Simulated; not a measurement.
LaC2 (MoSi2 or CaC2 type) was relaxed and computed twice (plane waves, PAW), once with LDA and once with PBEsol.

|  | run 1 | run 2 |
|---|---|---|
| cell | a = b = 3.859 Å, c = 6.495 Å, α = β = γ = 90.00° | a = b = 3.891 Å, c = 6.530 Å, α = β = γ = 90.00° |
| ΔH_f (eV/atom) | -0.10 | -0.13 |
| B₀ by P(V) fit (GPa) | 105 | 97.9 |
| K_Hill (GPa) | 108 | 101 |
| G_Hill (GPa) | 38.3 | 36.9 |
| highest Γ mode, no LO–TO term (cm⁻¹) | 1687 | 1657 |
| Θ_D (K) | 346 | 341 |

Problem. Which run used which functional?

Solution. Run 1 is LDA, run 2 is PBEsol.

Standing as an ambient phase not checked: LaC2, MoSi2 or CaC2 type. All cells were relaxed under the symmetry of their starts (and spin orders); stability against distortions was not tested throughout. Spin–orbit coupling is left out wherever it is not named.

Potentials: the later of the program's two PAW sets.

The program is a plane-wave DFT code.

Formation energies count from the lowest solids of the elements computed at the same level, not from gases.
